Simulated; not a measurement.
Input file for the program:

Input:
```yaml
crystal:
  lattice:
    - [0.0, 6.4752641565, 12.1512834323]
    - [5.3147274608, 0.0, 12.1512834323]
    - [5.3147274608, 6.4752641565, 0.0]
  atoms:
    - { symbol: S, position: [0.8835681021, 0.7650490094, 0.7722029704] }
    - { symbol: S, position: [0.7650490094, 0.8835681021, 0.5791799181] }
    - { symbol: S, position: [0.5791799181, 0.7722029704, 0.7650490094] }
    - { symbol: S, position: [0.7722029704, 0.5791799181, 0.8835681021] }
    - { symbol: S, position: [0.3664318979, 0.4849509906, 0.4777970296] }
    - { symbol: S, position: [0.4849509906, 0.3664318979, 0.6708200819] }
    - { symbol: S, position: [0.6708200819, 0.4777970296, 0.4849509906] }
    - { symbol: S, position: [0.4777970296, 0.6708200819, 0.3664318979] }
    - { symbol: S, position: [0.8196489379, 0.9355375187, 0.8944187503] }
    - { symbol: S, position: [0.9355375187, 0.8196489379, 0.350394793] }
    - { symbol: S, position: [0.350394793, 0.8944187503, 0.9355375187] }
    - { symbol: S, position: [0.8944187503, 0.350394793, 0.8196489379] }
    - { symbol: S, position: [0.4303510621, 0.3144624813, 0.3555812497] }
    - { symbol: S, position: [0.3144624813, 0.4303510621, 0.899605207] }
    - { symbol: S, position: [0.899605207, 0.3555812497, 0.3144624813] }
    - { symbol: S, position: [0.3555812497, 0.899605207, 0.4303510621] }
    - { symbol: S, position: [0.0150868341, 0.8883075849, 0.7954667543] }
    - { symbol: S, position: [0.8883075849, 0.0150868341, 0.3011388268] }
    - { symbol: S, position: [0.3011388268, 0.7954667543, 0.8883075849] }
    - { symbol: S, position: [0.7954667543, 0.3011388268, 0.0150868341] }
    - { symbol: S, position: [0.2349131659, 0.3616924151, 0.4545332457] }
    - { symbol: S, position: [0.3616924151, 0.2349131659, 0.9488611732] }
    - { symbol: S, position: [0.9488611732, 0.4545332457, 0.3616924151] }
    - { symbol: S, position: [0.4545332457, 0.9488611732, 0.2349131659] }
    - { symbol: S, position: [0.9499740488, 0.0611896176, 0.6155544076] }
    - { symbol: S, position: [0.0611896176, 0.9499740488, 0.373281926] }
    - { symbol: S, position: [0.373281926, 0.6155544076, 0.0611896176] }
    - { symbol: S, position: [0.6155544076, 0.373281926, 0.9499740488] }
    - { symbol: S, position: [0.3000259512, 0.1888103824, 0.6344455924] }
    - { symbol: S, position: [0.1888103824, 0.3000259512, 0.876718074] }
    - { symbol: S, position: [0.876718074, 0.6344455924, 0.1888103824] }
    - { symbol: S, position: [0.6344455924, 0.876718074, 0.3000259512] }
kpoints:
  mp_grid: { grid: [4, 4, 4] }
basis: { xc_grid: 2 }
hamiltonian:
  xc: pbesol
  pseudopotentials: { kind: paw }
scf:
  occupations: { method: gaussian, width: 0.01 }
relax:
  f_tol: 0.01
  max_steps: 60
  cell: { stress_tol: 0.008 }
output: { eigenvalues: true }
```

Output (shortened):

```
Pseudopotential: S, paw, valence charge 6
Functional definition: PBEsol
Crystal: 32 atoms, lattice volume = 836.355 Å³
Basis set: ecut = 420 eV, 16293 PW (Γ), exchange–correlation on 192×180×120 points (8 copies of the dense FFT grid, shifted against one another)
Bands: 128, of which v1, the nominal top of the filled ones, is band 96 counted from 1 (95 counted from 0)
Symmetry: 8 space group operations
Space group: Fddd (ITA 70), of the structure as read, at distance tolerance 9.4e-5 Å
k-points: 18 of 64
SCF 1 converged in 8 iterations: F = -28316.529953 eV  dr2 = 4.04e-8
relax step   1: F+E_penalty+E_count = -28316.52995302 eV  Δ(F+E_penalty+E_count) = +0.000e0 eV  max|allowed force component| = 4.804e-3 eV/Å  Δτ_max = 0.0000 Å  P = -0.019 GPa  Ω = 836.355 Å³  (8 SCF iters, dr2 threshold 1.00e-7 eV, accepted)
Crystal: 32 atoms, lattice volume = 836.099 Å³
Basis set: ecut = 420 eV, 16285 PW (Γ), exchange–correlation on 192×180×120 points (8 copies of the dense FFT grid, shifted against one another)
SCF 2 converged in 8 iterations: F = -28316.530019 eV  dr2 = 1.56e-10
relax step   2: F+E_penalty+E_count = -28316.53001933 eV  Δ(F+E_penalty+E_count) = -6.631e-5 eV  max|allowed force component| = 4.618e-3 eV/Å  Δτ_max = 0.0079 Å  P = +0.001 GPa  Ω = 836.099 Å³  energy of the carried Pulay correction = +9.617e-6 eV  (8 SCF …
Crystal: 32 atoms, lattice volume = 835.997 Å³
Basis set: ecut = 420 eV, 16277 PW (Γ), exchange–correlation on 192×180×120 points (8 copies of the dense FFT grid, shifted against one another)
SCF 3 converged in 7 iterations: F = -28316.530115 eV  dr2 = 8.78e-11
relax step   3: F+E_penalty+E_count = -28316.53011465 eV  Δ(F+E_penalty+E_count) = -9.532e-5 eV  max|allowed force component| = 2.533e-3 eV/Å  Δτ_max = 0.0035 Å  P = +0.003 GPa  Ω = 835.997 Å³  energy of the carried Pulay correction = +1.343e-5 eV  (7 SCF …
Crystal: 32 atoms, lattice volume = 835.864 Å³
SCF 4 converged in 8 iterations: F = -28316.530146 eV  dr2 = 3.74e-12
relax step   4: F+E_penalty+E_count = -28316.53014613 eV  Δ(F+E_penalty+E_count) = -3.148e-5 eV  max|allowed force component| = 1.773e-3 eV/Å  Δτ_max = 0.0011 Å  P = +0.001 GPa  Ω = 835.864 Å³  energy of the carried Pulay correction = +1.843e-5 eV  (8 SCF iters, accepted)
Crystal: 32 atoms, lattice volume = 835.727 Å³
Basis set: ecut = 420 eV, 16269 PW (Γ), exchange–correlation on 192×180×120 points (8 copies of the dense FFT grid, shifted against one another)
SCF 5 converged in 9 iterations: F = -28316.530171 eV  dr2 = 1.13e-12
relax step   5: F+E_penalty+E_count = -28316.53017054 eV  Δ(F+E_penalty+E_count) = -2.441e-5 eV  max|allowed force component| = 7.203e-4 eV/Å  Δτ_max = 0.0015 Å  P = +0.001 GPa  Ω = 835.727 Å³  energy of the carried Pulay correction = +2.358e-5 eV  (9 SCF iters, accepted)
Crystal: 32 atoms, lattice volume = 835.727 Å³
SCF 6 converged in 5 iterations: F = -28316.530149 eV  dr2 = 5.37e-12
relax step   6: F+E_penalty+E_count = -28316.53014909 eV  Δ(F+E_penalty+E_count) = +2.145e-5 eV  max|allowed force component| = 7.204e-4 eV/Å  Δτ_max = 0.0000 Å  P = +0.001 GPa  Ω = 835.727 Å³  stress off target by 2.18e-3 GPa  SCF on the basis re-selected at …
SCF converged after 5 iterations
Stability not checked: this state was not tested for a lower state beside it, because too few of the mixer's solves of this state at the end of the SCF gave a …
Free energy (F): -28316.530149 eV
Harris-Foulkes:  -28316.530149 eV  (|F-HF|=0.00e0)
Internal energy: -28316.530149 eV  (E = F + TS)
E sigma→0 (E₀):  -28316.530149 eV
Fermi energy:    3.795298 eV
--- Per-component energies (eV) ---
  E_band       = -673.480225
  E_kinetic    = 3386.537939
  E_local      = -5874.059316  (includes V_loc(G=0)·N_el)
  E_nonlocal   = 933.553847
  E_hartree    = 1902.561112
  E_xc         = -3052.117936
  E_vxc        = -2763.196894  (∫ρ·V_xc dr)
  E_paw        = -18693.027803  (= ΣΔE_a)
  E_vpaw       = -161.438060  (= ΣTr[D̂ρ^β])
  E_aug_tail   = 0.000050  (compensation charges beyond the density's cutoff)
  E_ewald      = -6921.960420
  E_core_change = 1.982378  (= ΣΔE_core)
  E_smearing   =  0.000000  (= −TS)
  E_closure    =  0.000000  (closes the sum)
  Σ components = -28316.530149   (vs F -28316.530149, Δ=0.00e0)
--- Forces (eV/Å), atoms counted from 1 ---
  atom   1  S     -0.00014955     0.00069101    -0.00017276
  atom   2  S      0.00014955    -0.00069101    -0.00017276
  atom   3  S     -0.00014955    -0.00069101     0.00017276
  atom   4  S      0.00014955     0.00069101     0.00017276
  atom   5  S      0.00014955    -0.00069101     0.00017276
  atom   6  S     -0.00014955     0.00069101     0.00017276
  atom   7  S      0.00014955     0.00069101    -0.00017276
  atom   8  S     -0.00014955    -0.00069101    -0.00017276
  atom   9  S     -0.00000230     0.00045856     0.00072041
  atom  10  S      0.00000230    -0.00045856     0.00072041
  atom  11  S     -0.00000230    -0.00045856    -0.00072041
  atom  12  S      0.00000230     0.00045856    -0.00072041
  atom  13  S      0.00000230    -0.00045856    -0.00072041
  atom  14  S     -0.00000230     0.00045856    -0.00072041
  atom  15  S      0.00000230     0.00045856     0.00072041
  atom  16  S     -0.00000230    -0.00045856     0.00072041
  atom  17  S     -0.00019285     0.00052656    -0.00003095
  atom  18  S      0.00019285    -0.00052656    -0.00003095
  atom  19  S     -0.00019285    -0.00052656     0.00003095
  atom  20  S      0.00019285     0.00052656     0.00003095
  atom  21  S      0.00019285    -0.00052656     0.00003095
  atom  22  S     -0.00019285     0.00052656     0.00003095
  atom  23  S      0.00019285     0.00052656    -0.00003095
  atom  24  S     -0.00019285    -0.00052656    -0.00003095
  atom  25  S     -0.00026193     0.00017937     0.00011469
  atom  26  S      0.00026193    -0.00017937     0.00011469
  atom  27  S     -0.00026193    -0.00017937    -0.00011469
  atom  28  S      0.00026193     0.00017937    -0.00011469
  atom  29  S      0.00026193    -0.00017937    -0.00011469
  atom  30  S     -0.00026193     0.00017937    -0.00011469
  atom  31  S      0.00026193     0.00017937     0.00011469
  atom  32  S     -0.00026193    -0.00017937     0.00011469
  max |Σ_I F_I| component: 8.02e-18 eV/Å
--- Stress (GPa, compression-positive) ---
        0.002177       0.000000       0.000000
        0.000000       0.001992       0.000000
        0.000000       0.000000      -0.000133
  P = ⅓ Tr σ = 0.0013 GPa (0.013 kbar)
--- Band table (eV; the first three rows and the last of 18) ---
  k-point 0: bands = ["-13.6463", "-13.4683", "-13.4667", "-13.4585", "-12.8191", "-12.7243", "-12.7122", "-12.6957", "-12.6594", "-12.6553", "-12.6440", "-12.5991", "-10.6187", "-10.6076", "-10.5948", "-10.5743", "-10.5736", "-10.5645", "-10.5566", …
  k-point 1: bands = ["-13.6163", "-13.4860", "-13.4761", "-13.4540", "-12.7973", "-12.7582", "-12.7112", "-12.6794", "-12.6712", "-12.6576", "-12.6434", "-12.6150", "-10.6351", "-10.6214", "-10.5888", "-10.5776", "-10.5625", "-10.5609", "-10.5444", …
  k-point 2: bands = ["-13.5618", "-13.5207", "-13.4950", "-13.4482", "-12.8041", "-12.7190", "-12.7076", "-12.6947", "-12.6844", "-12.6740", "-12.6539", "-12.6193", "-10.6540", "-10.6249", "-10.5806", "-10.5805", "-10.5595", "-10.5476", "-10.5376", …
  k-point 17: bands = ["-13.5776", "-13.5776", "-13.4514", "-13.4514", "-12.7187", "-12.7187", "-12.7056", "-12.7056", "-12.6702", "-12.6702", "-12.6513", "-12.6513", "-10.6049", "-10.6049", "-10.5936", "-10.5936", "-10.5638", "-10.5638", "-10.5592", …
--- Relaxed structure (5 steps of the walk, 5 accepted, 1 SCFs on fresh bases) ---
  F+E_penalty+E_count = -28316.53014909 eV   max|allowed force component| = 7.204e-4 eV/Å   (the final SCF, on the basis selected at the relaxed cell)
  cell:  # Å, volume = 835.7268 Å³
    - [0.0, 6.4810834196656595, 12.14867815696009]
    - [5.307105032787462, 0.0, 12.14867815696009]
    - [5.307105032787462, 6.4810834196656595, 0.0]
  atoms:
    - { symbol: S, position: [0.8839188137336371, 0.7649530360733201, 0.7717618757704029] }
    - { symbol: S, position: [0.7649530360733201, 0.8839188137336371, 0.5793662744226399] }
    - { symbol: S, position: [0.5793662744226397, 0.7717618757704027, 0.7649530360733202] }
    - { symbol: S, position: [0.7717618757704027, 0.5793662744226397, 0.8839188137336372] }
    - { symbol: S, position: [0.36608118626636243, 0.48504696392667956, 0.4782381242295973] }
    - { symbol: S, position: [0.4850469639266795, 0.3660811862663625, 0.6706337255773605] }
    - { symbol: S, position: [0.6706337255773605, 0.4782381242295972, 0.48504696392667956] }
    - { symbol: S, position: [0.47823812422959716, 0.6706337255773605, 0.36608118626636255] }
    - { symbol: S, position: [0.8200328855477731, 0.935367114367322, 0.8944000111509892] }
    - { symbol: S, position: [0.935367114367322, 0.8200328855477731, 0.35019998893391546] }
    - { symbol: S, position: [0.35019998893391524, 0.894400011150989, 0.9353671143673223] }
    - { symbol: S, position: [0.894400011150989, 0.35019998893391524, 0.8200328855477734] }
    - { symbol: S, position: [0.42996711445222663, 0.3146328856326776, 0.3555999888490109] }
    - { symbol: S, position: [0.31463288563267755, 0.4299671144522267, 0.8998000110660846] }
    - { symbol: S, position: [0.8998000110660845, 0.3555999888490108, 0.3146328856326778] }
    - { symbol: S, position: [0.35559998884901073, 0.8998000110660846, 0.4299671144522268] }
    - { symbol: S, position: [0.015491635888896071, 0.8881847905680258, 0.7950059879887477] }
    - { symbol: S, position: [0.8881847905680255, 0.015491635888896349, 0.3013175855543306] }
    - { symbol: S, position: [0.3013175855543303, 0.7950059879887478, 0.8881847905680257] }
    - { symbol: S, position: [0.7950059879887474, 0.3013175855543306, 0.015491635888896238] }
    - { symbol: S, position: [0.23450836411110365, 0.3618152094319744, 0.45499401201125256] }
    - { symbol: S, position: [0.36181520943197465, 0.23450836411110343, 0.9486824144456695] }
    - { symbol: S, position: [0.9486824144456696, 0.45499401201125234, 0.36181520943197454] }
    - { symbol: S, position: [0.45499401201125256, 0.9486824144456694, 0.23450836411110365] }
    - { symbol: S, position: [0.9501340426692515, 0.061283140260523006, 0.6156046968881858] }
    - { symbol: S, position: [0.06128314026052306, 0.9501340426692514, 0.37297812018204] }
    - { symbol: S, position: [0.37297812018204, 0.6156046968881856, 0.061283140260523006] }
    - { symbol: S, position: [0.6156046968881856, 0.37297812018203996, 0.9501340426692515] }
    - { symbol: S, position: [0.2998659573307486, 0.18871685973947716, 0.6343953031118144] }
    - { symbol: S, position: [0.18871685973947727, 0.2998659573307485, 0.8770218798179599] }
    - { symbol: S, position: [0.8770218798179596, 0.6343953031118141, 0.1887168597394775] }
    - { symbol: S, position: [0.6343953031118141, 0.8770218798179596, 0.2998659573307487] }
```

Cost: around 17 core-minutes (rough) on shared cores.

The PBEsol relaxation kept the symmetry of its start. A crystal of weakly bound molecules computed without a dispersion correction: the cell and the soft elastic constants depend strongly on that.

Potentials: the later of the program's two PAW sets.

The program is a plane-wave DFT code.
